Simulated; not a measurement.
Given:

TiB₂:
```cif
data_B2Ti
_chemical_formula_sum 'Ti1 B2'
_space_group_name_H-M_alt 'P 1'
_space_group_IT_number 1
_cell_length_a 3.75732
_cell_length_b 3.75732
_cell_length_c 3.75732
_cell_angle_alpha 129.549
_cell_angle_beta 129.549
_cell_angle_gamma 74.129
loop_
_space_group_symop_operation_xyz
  'x, y, z'
loop_
_atom_site_label
_atom_site_type_symbol
_atom_site_fract_x
_atom_site_fract_y
_atom_site_fract_z
_atom_site_occupancy
Ti1 Ti 0.00000 0.00000 0.00000 1
B1 B 0.36884 0.36884 0.00000 1
B2 B 0.63116 0.63116 0.00000 1
```

This is the PBE-relaxed structure.

### Question
All from DFT-PBE with PAW potentials, unless another level is named. Predict the electronic character.

### Answer
metallic (no gap).

### Question
Predict the density of states at the Fermi level.

### Answer
0.43 states/eV per atom (mean over ±0.08 eV).

### Question
What about the formation energy from the elements (no fitted shifts)?

### Answer
0.14 eV/atom.

Space group I4/mmm (MoSi2 or CaC2 type). The cell is a constructed one: a structure type filled with these elements; neither database checked (COD, Materials Project) lists it. It is not the phase usual at ambient conditions (space group No. 191). The cell was relaxed with PBE under the symmetry of its start; its stability against distortions is not shown here. The run is not spin-polarised. The references are the lowest solids computed at this level, not always the standard phases.

Potentials: the later of the program's two PAW sets.
